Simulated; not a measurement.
V$_{2}$OSe$_{2}$:
```
V2OSe2
1.0
    3.90443     0.00000     0.00000
    0.00000     3.90443     0.00000
    0.00000     0.00000    33.00000
O V Se
1 2 2
Cartesian
  0.00000   0.00000  16.50000
  0.00000   1.95222  16.50000
  1.95222   0.00000  16.50000
  1.95222   1.95222  18.21129
  1.95222   1.95222  14.78871
```
The run is spin-polarised.
The layer is periodic in x and y and isolated along z.

Relaxed with r²SCAN+D4.

Task: All from r²SCAN+D4 (plane waves, PAW), unless another level is named. Give the magnetic order.

Result: antiferromagnetic.

Task: Predict the Bader charges.

Result: O -1.28, V +1.50, Se -0.86 e.

Space group P4/mmm (V2Se2O-type). The layer was typed in or built on a layer type; whether it exists free-standing was not checked. The cell was relaxed with r²SCAN+D4 under the symmetry of its start, as lowered by the spin order; whether a distortion lowers the energy is not shown. The final state is antiferromagnetic, chosen from 3 collinear starts in this cell (one ferromagnetic, two the same antiferromagnetic order with all spins reversed) compared on coarse meshes (ties went to the first, and starts can fall back to one state), not a proven ground state. Other orbital occupations within this spin state were not tried. No Hubbard U is applied.

Potentials: the later of the program's two PAW sets.
